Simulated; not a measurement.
The relaxed structure here is a generated cell of TaAs: the first start was made by placing the elements on the sites of a structure type, and the end was not matched to a known phase here, so it may be hypothetical. Known forms of TaAs include space group No. 109.

One stationary structure of TaAs. All values below come from PBE (plane waves to 420 eV, PAW, scalar-relativistic).

```cif
data_AsTa
_chemical_formula_sum 'As1 Ta1'
_space_group_name_H-M_alt 'P 1'
_space_group_IT_number 1
_cell_length_a 3.21454
_cell_length_b 3.21454
_cell_length_c 3.21454
_cell_angle_alpha 90.000
_cell_angle_beta 90.000
_cell_angle_gamma 90.000
loop_
_space_group_symop_operation_xyz
  'x, y, z'
loop_
_atom_site_label
_atom_site_type_symbol
_atom_site_fract_x
_atom_site_fract_y
_atom_site_fract_z
_atom_site_occupancy
As1 As 0.50000 0.50000 0.50000 1
Ta1 Ta 0.00000 0.00000 0.00000 1
```

Question: Determine the symmetry and give the standard cell with its independent sites.

Answer: Space group Pm-3m (No. 221); a = 3.2145 Å, b = 3.2145 Å, c = 3.2145 Å, α = 90.00°, β = 90.00°, γ = 90.00°

```tsv
atom	site	symmetry	x	y	z
As	1b	m-3m	0.5000	0.5000	0.5000
Ta	1a	m-3m	0.0000	0.0000	0.0000
```

This is the CsCl type.

Question: Give the shortest distances between elements (the closest pairs, up to four, under 3.6 Å).

Answer: As–Ta 2.78 Å; As–As 3.21 Å; Ta–Ta 3.21 Å.

```json
{
 "volume_per_atom": "16.61 Å³",
 "band_gap": "zero (metallic)",
 "Density of states at the Fermi level": "about 0.33 states/eV/atom (0.05 eV Fermi–Dirac broadening, 14×14×14 k-mesh)"
}
```

No spin polarisation in the result.

The run could not lose the symmetry of its start, so the end can be a saddle point.

All atoms sit on sites fixed by symmetry, so only the cell could relax.
